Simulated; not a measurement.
Input and command of a calculation (plane waves; scalar-relativistic PAW potentials unless the input names others):

```yaml
crystal:
  lattice:
    - [3.8960751429, 3.8960751429, 5.5019999343]
    - [3.8960751429, -3.8960751429, -5.5019999343]
    - [-3.8960751429, 3.8960751429, -5.5019999343]
  atoms:
    - { symbol: Al, position: [0.5349140356, 0.5302237885, 0.5017543062] }
    - { symbol: Al, position: [0.4650859644, -0.0331597294, -0.0046902471] }
    - { symbol: Al, position: [-0.0284694824, -0.0331597294, 0.5017543062] }
    - { symbol: Al, position: [0.0284694824, 0.5302237885, -0.0046902471] }
    - { symbol: "Y", position: [-0.5, 0.0851666829, 0.5851666829], spin: 0.01 }
    - { symbol: Ga, position: [0.0, 1.0035681128, 1.0035681128], spin: 0.01 }
    - { symbol: Ga, position: [0.5, 0.4876009401, 0.9876009401] }
    - { symbol: P, position: [0.7352837059, 0.8964757547, 0.6317594605], spin: 0.19 }
    - { symbol: P, position: [0.7047838501, 0.3245680906, 0.0293519407], spin: 0.01 }
    - { symbol: P, position: [0.2952161499, 0.3245680906, 0.6197842405], spin: 0.01 }
    - { symbol: P, position: [0.2647162941, 0.8964757547, 0.1611920488], spin: 0.19 }
    - { symbol: P, position: [0.2605142393, 0.3835789408, 0.1230647016], spin: 0.01 }
    - { symbol: P, position: [0.142383203, 0.7630427292, 0.6206595262], spin: 0.01 }
    - { symbol: P, position: [0.7394857607, 0.8625504623, 0.1230647016], spin: 0.01 }
    - { symbol: P, position: [0.857616797, 0.4782763232, 0.6206595262], spin: 0.01 }
basis:
  ecutwfc: 420
  xc_grid: 2
kpoints:
  mp_grid: { grid: [3, 3, 3], shift: [0.0, 0.0, 0.0] }
hamiltonian:
  xc: pbe
scf:
  occupations: { method: gaussian, width: 0.02 }
  max_iter: 75
output:
  forces: true
  eigenvalues: true
magnetization:
  spin_polarized: [1, 2]
```

```bash
dft run input.yaml --threads 4 --pin off --max-ram 10240MiB --backend cpu --events-out ev --progress --plain --runs-dir out
```

What will the program do with this input?

The program refuses it, because of a value of the wrong type (magnetization.spin_polarized: true → [1, 2]). With the sound run's settings it is accepted.

Abridged log:
```
Error: YAML parse error: error: line 36 column 19: expected string scalar
  --> <input>:36:19
   |
34 |   eigenvalues: true
35 | magnetization:
36 |   spin_polarized: [1, 2]
   |                   ^ expected string scalar
```